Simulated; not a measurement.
Starting cell, hypothetical Pt (diamond):

```
CELL_PARAMETERS angstrom
      0.00000     5.77560     5.77560
      2.88780     0.00000     2.88780
      2.88780     2.88780     0.00000
ATOMIC_POSITIONS crystal
  Pt 0.12500 0.25000 0.25000
  Pt 0.62500 0.25000 0.25000
  Pt 0.00000 0.00000 0.00000
  Pt 0.50000 0.00000 0.00000
```

A phonon eigenvector at L = (0.5, 0.0, 0.0) is frozen into this cell: atom i moves by Q times the vector below, so Q is the largest atomic displacement, in Å. The cell is held. It is one choice among 2 degenerate patterns. (q is in reciprocal vectors of the primitive cell; the cell shown is doubled to hold the pattern.)

```csv
atom,x,y,z
Pt1,-0.285,0.520,-0.805
Pt2,0.285,-0.520,0.805
Pt3,-0.285,0.520,-0.805
Pt4,0.285,-0.520,0.805
```

Level of theory: PBE (plane waves to 420 eV, PAW, scalar-relativistic). k mesh 7×14×14 (Γ-centred), Fermi-Dirac smearing 0.05 eV. The energy includes the smearing's −TS. With partly filled bands, energies and forces of such displacements shift with the k mesh and the smearing. Pt is run without spin polarisation. Pt was placed on the diamond prototype; in this space group it isn't among the measured cells at hand, so it is a hypothetical phase, unless it forms under other conditions; the measured ambient cells at hand have space group No. 225. Pt was relaxed with its symmetry unable to fall. Spin-orbit coupling is left out, though Pt is heavy. The zero of ΔE is the undisplaced structure. The last digit holds for this mesh only.

```json
[
 {"Q (Å)": "-0.660", "ΔE (meV/cell)": "withheld"},
 {"Q (Å)": "-0.550", "ΔE (meV/cell)": "-30.4"},
 {"Q (Å)": "-0.440", "ΔE (meV/cell)": "-72.4"},
 {"Q (Å)": "-0.330", "ΔE (meV/cell)": "-73.2"},
 {"Q (Å)": "-0.220", "ΔE (meV/cell)": "-45.6"},
 {"Q (Å)": "-0.110", "ΔE (meV/cell)": "-13.4"},
 {"Q (Å)": "0.000", "ΔE (meV/cell)": "0.0"},
 {"Q (Å)": "0.110", "ΔE (meV/cell)": "-13.4"},
 {"Q (Å)": "0.220", "ΔE (meV/cell)": "-45.6"},
 {"Q (Å)": "0.330", "ΔE (meV/cell)": "-73.2"},
 {"Q (Å)": "0.440", "ΔE (meV/cell)": "-72.4"},
 {"Q (Å)": "0.550", "ΔE (meV/cell)": "-30.4"},
 {"Q (Å)": "0.660", "ΔE (meV/cell)": "withheld"}
]
```

Q: Fit an even polynomial form (powers 2, 4, 6) to the given rows and predict ΔE at Q = 0.660.

A: Least squares on the 11 given rows: ΔE = (-1175)·Q² + (5187)·Q⁴ + (-5404)·Q⁶, in meV/cell with Q in Å; root-mean-square residual 0.16 meV/cell. At 0.660 the fit gives 25.7 meV/cell; the calculation gives 50.6 meV/cell, so the extrapolation is off by -24.9 (-49.2 %). The quadratic term alone would give -511.8 meV/cell: it is negative, as the undisplaced cell is unstable along this move.

(A displaced cell: forces are minus the slopes of the energy, force constants its curvatures, and phonons follow from these.)
